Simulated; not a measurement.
An ordered 4-atom cell of AlInSb2 on the zincblende lattice (P-4m2), relaxed with r2SCAN, was run in a PAW code under altered settings. All numbers are computed, without spin polarisation but where a row says otherwise.

```xyz
4
Lattice="4.4979 0.0000 0.0000 0.0000 4.4979 0.0000 0.0000 0.0000 6.3585" Properties=species:S:1:pos:R:3 pbc="T T T"
Al    0.0000    0.0000    0.0000
Sb    0.0000    2.2489    1.4817
In    2.2489    2.2489    3.1793
Sb    2.2489    0.0000    4.8768
```

The base run's other keys:
```yaml
kpoints:
  mp_grid: { grid: [4, 4, 2] }
hamiltonian:
  xc: hse06
scf:
  occupations: { method: fixed }
  n_extra_bands: 5
```

It takes 18 iterations with 2477 plane waves at 420 eV and 12 k points, and leaves a mean stress of -0.18 GPa. The gap over this mesh is 1.193 eV. It ran on 4 threads of Arm Neoverse N1, on a shared host.

Outcomes, with energy and stress as changes against the base:
```tsv
setting	outcome	ΔF (meV/atom)	Δ mean stress (GPa)	gap on the mesh (eV)	iterations	wall time
PBE hybrid, exx coeff 0.4, unscreened	converged	–	-1.0	2.706	23	49 s
PBE hybrid, exx coeff 0.2, unscreened	converged	–	+0.2	1.528	18	45 s
scf.occupations: fermi_dirac 0.2	converged	-1.1	+0.1	1.185	21	42 s
```
A dash marks a value that wasn't obtained or can't be compared. Stress is positive in compression. The base took 46 s. The base's mesh is coarse for a hybrid, so its own values aren't converged.

- PBE hybrid, exx coeff 0.4, unscreened. That is 40 % exact exchange, at all ranges, against HSE06's 25 % screened at 0.208 1/Å. The mean stress moves by -1.0 GPa and the gap on the mesh by +1.513 eV (to 2.706). Totals of different functionals aren't comparable.
- PBE hybrid, exx coeff 0.2, unscreened. That is 20 % exact exchange, at all ranges, against HSE06's 25 % screened at 0.208 1/Å. The mean stress moves by +0.2 GPa and the gap on the mesh by +0.335 eV (to 1.528). Totals of different functionals aren't comparable.
- scf.occupations: fermi_dirac 0.2. The free energy moves by -1.1 meV an atom, the mean stress by +0.1 GPa and the gap on the mesh by -0.008 eV (to 1.185). The term −TS is -5.1 meV an atom. The width begins to be felt.

No spin-orbit coupling is included; it can move band edges with weight on the heavy atoms by tenths of an eV.

The stress of a hybrid is loosely converged in these runs.

The meshes of the hybrids are coarse, so their gaps aren't converged to the digits shown.
